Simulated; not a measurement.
The cell below belongs to a search over invented structures; it isn't taken from experiment.

Input and command of a plane-wave DFT calculation:

```yaml
crystal:
  lattice:
    - [4.9593135693, 0.0, 0.0]
    - [-2.4796567846, 4.2948915363, 0.0]
    - [0.0, 0.0, 3.3272696471]
  atoms:
    - { symbol: W, position: [0.3333333333, 0.6666666667, 0.6347281393] }
    - { symbol: W, position: [0.6666666667, 0.3333333333, 0.6347281393] }
    - { symbol: O, position: [0.5, 0.0, 0.2073594009] }
    - { symbol: O, position: [0.0, 0.5, 0.2073594009] }
    - { symbol: O, position: [0.5, 0.5, 0.2073594009] }
    - { symbol: O, position: [0.0, 0.0, 0.481514022], spin: 0.25 }
    - { symbol: O, position: [0.0, 0.0, 0.1079037567], spin: 0.25 }
basis:
  ecutwfc: 420
kpoints:
  mp_grid: { grid: [6, 6, 6] }
hamiltonian:
  xc: pbe
scf:
  occupations: { method: gaussian, width: 0.1 }
  lower_state_search: "off"
output:
  forces: true
  stress: true
  eigenvalues: true
  populations: true
magnetization:
  spin_polarized: true
relax:
  adjacent_minimum: "off"
  f_tol: 0.04
  max_steps: 70
  cell: { stress_tol: 0.4 }
```

```bash
dft run input.yaml --threads 1 --pin off --max-ram 2560MiB --backend cpu --events-out ev --progress --plain --runs-dir out
```

Processor: Arm Neoverse N1, 1 thread, on a host shared with other jobs.

Task: Estimate time, memory and problem size.

Result: About 4.1 min, peak memory 0.41 GiB. It solves 37 bands at 28 k points (after reduction by symmetry) with about 1385 plane waves (on the last cell), in 65 SCF iterations over 6 ionic steps.
